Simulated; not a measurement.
An input:

Input:
```yaml
crystal:
  lattice:
    - [3.8539805969, 0.0, 0.0]
    - [0.0, 3.88164226, 0.0]
    - [0.0, 0.0, 5.0763797496]
  atoms:
    - { symbol: Sn, position: [0.0, 0.5, 0.7716022303] }
    - { symbol: Sn, position: [0.5, 0.0, 0.2283977697] }
    - { symbol: O, position: [0.0, 0.0, 0.9986715146] }
    - { symbol: O, position: [0.5, 0.5, 0.0013284854] }
kpoints:
  mp_grid: { grid: [7, 7, 6] }
basis: { xc_grid: 2 }
hamiltonian:
  xc: pbe
  pseudopotentials: { kind: paw }
scf:
  occupations: { method: gaussian, width: 0.01 }
relax:
  f_tol: 0.01
  max_steps: 60
  cell: { stress_tol: 0.015 }
output: { eigenvalues: true }
```

Problem. How many symmetry operations and irreducible k-points will the run report?

Solution. 8 operations, 64 of 294 k-points.

Problem. With a cutoff of 420 eV, how many plane waves at Γ?

Solution. 1513.

It took very roughly 30 core-seconds on shared server cores.

Space group Pmmn. The cell lies within 0.08 Å of space group P4/nmm, so the lower symmetry may be a remainder of the relaxation. Symmetry was held in the PBE relaxation. A crystal of weakly bound layers computed without a dispersion correction: the cell and the soft elastic constants depend strongly on that. Scalar-relativistic: spin–orbit coupling is off unless named, which matters more the heavier the elements.

Potentials: the later of the program's two PAW sets.

The program is a plane-wave DFT code.
